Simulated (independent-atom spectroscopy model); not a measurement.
X-ray reflectivity of WO₃ / SrTiO₃ / NiO / In₂O₃ / Si

Model calculation of the specular X-ray reflectivity by Parratt recursion with Névot-Croce roughness and Henke factors; no beam divergence or background; θ is the grazing angle of incidence, not 2θ. Photon energy 8047.8 eV; layers from the top.

| layer | density (g/cm³) | thickness (nm) | roughness of its top (nm) |
| --- | --- | --- | --- |
| WO₃ | 6.56 | 13.2 | 0.15 |
| SrTiO₃ | 4.41 | 14.7 | 0.51 |
| NiO | 6.4 | 6.31 | 0.19 |
| In₂O₃ | 6.17 | 35.1 | 0.8 |
| Si | 2.33 | substrate | 0.52 |

(θ (°), log₁₀ R): (0.060, -0.01), (0.070, -0.01), (0.080, -0.01), (0.090, -0.02), (0.100, -0.02), (0.110, -0.02), (0.120, -0.02), (0.130, -0.02), (0.140, -0.03), (0.150, -0.03), (0.160, -0.03), (0.170, -0.03), (0.180, -0.04), (0.190, -0.04), (0.200, -0.04), (0.210, -0.04), (0.220, -0.05), (0.230, -0.05), (0.240, -0.06), (0.250, -0.06), (0.260, -0.07), (0.270, -0.08), (0.280, -0.09), (0.290, -0.11), (0.300, -0.14), (0.310, -0.23), (0.320, -0.53), (0.330, -0.30), (0.340, -0.23), (0.350, -0.30), (0.360, -0.39), (0.370, -0.54), (0.380, -0.90), (0.390, -1.16), (0.400, -1.15), (0.410, -1.31), (0.420, -1.25), (0.430, -1.05), (0.440, -1.05), (0.450, -1.26)

The reflectivity stays below one half from 0.36° on. Away from its ends the grid shows 2 minima deeper than 0.02 in log₁₀ R, and log₁₀ R is -1.3 at 0.45°.
